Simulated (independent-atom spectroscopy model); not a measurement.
Simulated characterisation of Cu₃B₅Pt₉

Density 15.833 g/cm³ (from a DFT-relaxed cell); formula mass 2000 g/mol; mass fractions Cu 9.5 %, B 2.7 %, Pt 87.8 %.

**Ion backscattering.** Simulated ion backscattering from a thin film (Rutherford cross sections with L'Ecuyer screening, mean atomic weights, no energy loss or resonances); ideal resolution, and atoms about as light as the ion give no peak.

Conditions: 2.3 MeV ⁴He ions, scattering angle 150°.

| energy (keV) | assignment | relative intensity | kinematic factor | cross section (b/sr) |
| --- | --- | --- | --- | --- |
| 537 | B | 0.18 | 0.2334 | 0.0217 |
| 1818 | Cu | 4.6 | 0.7903 | 0.936 |
| 2130 | Pt | 100.0 | 0.9263 | 6.74 |

**Neutron scattering length density.** Computed from tabulated neutron scattering lengths and cross sections; absorption goes as the wavelength, and magnetic scattering is left out.

Wavelength 1.798 Å.

| Property | Result |
| --- | --- |
| Scattering length density | 6.48 × 10⁻⁶ Å⁻² |
| Absorption coefficient | 18.8 cm⁻¹ |
| Incoherent coefficient | 0.0540 cm⁻¹ |
| N × coherent cross section (no crystal structure) | 0.688 cm⁻¹ |
| 1/e length, absorption and incoherent | 0.531 mm |
| X-ray scattering length density at Cu Kα (rₑNΣf₁, Henke) | 103 × 10⁻⁶ Å⁻² |
